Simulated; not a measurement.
Volume from PBEsol minus that from r²SCAN (% of the latter), each on its own relaxed cell (plane waves, PAW; no spin–orbit coupling, no Hubbard U), over 26 phases of the class «carbides, borides and silicides»: what sign and size do you expect?

Mean -0.9 %, median -0.7 %, mean absolute 0.9 %; eight in ten lie between -1.9 and -0.1 %, and 8 % are above zero.

Some cases that may be named, with their rank among the 26 from the lowest: NbC2, MoSi2 or CaC2 type -3.1 % (rank 1); TiC, rock salt -2.5 % (rank 2); BC5, P3m1 (Pearson symbol hP6) -0.7 % (rank 13); B4C, Cm (Pearson symbol mS30) -0.6 % (rank 14); SiGeC2, P-4m2 (Si on 1a, C on 2g, Ge on 1c) -0.1 % (rank 24); Si2Ni, fluorite or antifluorite type 0.1 % (rank 26).

The phases are those computed here (of each formula those with measured values and the lowest at some level), not a balanced benchmark, and neither functional is the truth. Pairs that end in unlike spin orders or unlike minima (c/a over 6 % apart, 30 % for weakly bound crystals), magnets with 4f shells, solids of gases and phases set aside for tests are left out.

Built on a structure type that need not be the filed one of that space group: BC5, P3m1 (Pearson symbol hP6). Typed or built starts, not in the databases checked: NbC2, MoSi2 or CaC2 type; SiGeC2, P-4m2 (Si on 1a, C on 2g, Ge on 1c). Standing as an ambient phase not checked: BC5, P3m1 (Pearson symbol hP6); B4C, Cm (Pearson symbol mS30). All cells were relaxed under the symmetry of their starts (and spin orders); stability against distortions was not tested throughout. Named crystals with no word on spin ran without spin polarisation. Spin–orbit coupling is left out wherever it is not named.

Potentials: the earlier of the program's two PAW sets. The files were generated under PBE; for other functionals the program regenerates the frozen cores, and for LDA and PBEsol the local potential too.

The program is a plane-wave DFT code.
